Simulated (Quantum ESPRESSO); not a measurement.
```xyz
7
Lattice="-1.9768 1.9768 6.5602 1.9768 -1.9768 6.5602 1.9768 1.9768 -6.5602" Properties=species:S:1:pos:R:3 pbc="T T T"
K      0.0000     0.0000     8.4975
K      0.0000     0.0000     4.6228
Mg     0.0000     0.0000     0.0000
F      0.0000     1.9768     0.0000
F      1.9768     0.0000     0.0000
F      0.0000     0.0000    11.1198
F      0.0000     0.0000     2.0005
```
The geometry is a computed Materials Project entry, not a measured one. It is K2MgF4 in I4/mmm; whether this form has been observed was not checked. Stability against distortions was not tested. Forces on the atoms reach 0.24 eV/Å at this level.

A lattice sum over point charges, one formal value an element (K +1, Mg +2, F -1), with no Sternheimer factor, costs far less than a self-consistent run. Taken along the main axis of each site's self-consistent tensor, it gives:

| site | V along that axis, point charges (a.u.) |
|---|---|
| K (atoms 1, 2) | -0.002 |
| F1 (atoms 4, 5) | 0.102 |
| F2 (atoms 6, 7) | 0.052 |

Problem. How do the values of PBE PAW (JTH datasets; density from pw.x of a modified build of Quantum ESPRESSO, gradients reconstructed from it by a script) compare?

Solution. 
```
site  Vzz, PAW (a.u.)  PAW over point charges
----  ---------------  ----------------------
K              -0.061                       –
F1              0.423                     4.2
F2              0.201                     3.9
```
  Cores are frozen. Against all-electron runs on small test molecules, this scheme's |Vzz| missed by +10 % on K, −6 to +4 % (−29 % in KF) on F.
